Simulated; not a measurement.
A starting guess for ZrN:

```xyz
6
Lattice="5.9827 0.0000 0.0000 -2.9913 5.1811 0.0000 0.0000 0.0000 4.8275" Properties=species:S:1:pos:R:3 pbc="T T T"
Zr     2.9913     0.0000     0.0000
Zr     1.4957     2.5906     0.0000
Zr    -1.4957     2.5906     0.0000
N      0.0000     0.0000     0.0000
N      0.0000     3.4541     2.4137
N      2.9913     1.7270     2.4137
```

Question: What pressure does PBE (plane waves, PAW) find here?

Answer: -24.3 GPa.

Question: Cell and atoms are relaxed under the start's symmetry. What changes?

Answer: The volume shrinks by 42.4 % and the energy changes by -2143 meV/atom; space group P6/mmm. Structure at the end of this first relaxation, on a coarse k-mesh:
```xyz
6
Lattice="5.5555 0.0000 0.0000 -2.7778 4.8112 0.0000 0.0000 0.0000 3.2224" Properties=species:S:1:pos:R:3 pbc="T T T"
Zr     2.7778     0.0000     0.0000
Zr     1.3889     2.4056     0.0000
Zr    -1.3889     2.4056     0.0000
N      0.0000     0.0000     0.0000
N      0.0000     3.2075     1.6112
N      2.7778     1.6037     1.6112
```

The cell is a constructed one: a structure type filled with these elements; neither database checked (COD, Materials Project) lists it. It is not the phase usual at ambient conditions (space group No. 225). Symmetry was held in the PBE relaxation; its stability against distortions is not shown here. The run is not spin-polarised.

Potentials: the later of the program's two PAW sets.
